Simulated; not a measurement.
Values for one crystal, relaxed and computed with an electronic-structure code at the PBEsol level (PAW); other levels are named.

Volume per atom: 15.52 Å³
Electronic character: metallic (no gap)
Young's modulus: 206 GPa
Bulk modulus (Birch–Murnaghan fit): 168 GPa
Mechanical stability: stable (all eigenvalues of C positive)
Formation energy from the elements (no fitted shifts): -149 kJ/mol of atoms
Pressure derivative B′: 4.4

Problem. Pick the material that matches.
A) Ni3C, R-3c (Ni on 18e, C on 6b)
B) AlN, CsCl type
C) SnTe, rock salt
D) CeN, rock salt

Solution. D, CeN, rock salt

Space group Fm-3m (rock salt). The workflow started from an entry of the Crystallography Open Database (COD). Whether it is the stable phase at ambient conditions was not checked. The cell was relaxed with PBEsol under the symmetry of its start; whether a distortion lowers the energy is not shown. The workflow began spin-polarised and lost its moments. The cell computed holds one magnetic atom, so no antiferromagnetic order was within reach. The 4f shell is in the valence. No Hubbard U is applied. On the denser mesh and wider smearing of the elastic run this cell carries a stress of 0.7 GPa. The references are the lowest solids computed at this level, not always the standard phases (solids in place of the gases). Scalar-relativistic: spin–orbit coupling is off unless named, which matters more the heavier the elements.

Potentials: the later of the program's two PAW sets.
